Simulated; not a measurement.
A starting guess for GeRh:

```yaml
crystal:
  lattice:
    - [2.20881, -5.83687, 0.00000]
    - [2.20881, 5.83687, 0.00000]
    - [0.00000, 0.00000, 4.35296]
  atoms:
    - { symbol: Ge, position: [0.56400, 0.43600, 0.75000] }
    - { symbol: Ge, position: [0.43600, 0.56400, 0.25000] }
    - { symbol: Rh, position: [0.85475, 0.14525, 0.75000] }
    - { symbol: Rh, position: [0.14525, 0.85475, 0.25000] }
```

Problem. What pressure and largest force component does the unnamed program at the PBE level (PAW) find here?

Solution. -17.2 GPa and 0.83 eV/Å.

Problem. Cell and atoms are relaxed under the start's symmetry. What changes?

Solution. The volume shrinks by 46.2 % and the energy changes by -1796 meV/atom; space group Cmcm. Structure at the end of this first relaxation, on a coarse k-mesh:
```yaml
crystal:
  lattice:
    - [1.45001, -5.10649, 0.00000]
    - [1.45001, 5.10649, 0.00000]
    - [0.00000, 0.00000, 4.07597]
  atoms:
    - { symbol: Ge, position: [0.64814, 0.35186, 0.75000] }
    - { symbol: Ge, position: [0.35186, 0.64814, 0.25000] }
    - { symbol: Rh, position: [0.90130, 0.09870, 0.75000] }
    - { symbol: Rh, position: [0.09870, 0.90130, 0.25000] }
```

A made-up cell: these elements were put on the sites of a structure type; neither database checked (COD, Materials Project) lists it. COD files the formula under space group No. 62, so this cell is another polymorph or a model. Its standing as an ambient phase is unchecked. Symmetry was held in the PBE relaxation; its stability against distortions is not shown here. No spin polarisation was allowed.

Potentials: the later of the program's two PAW sets.
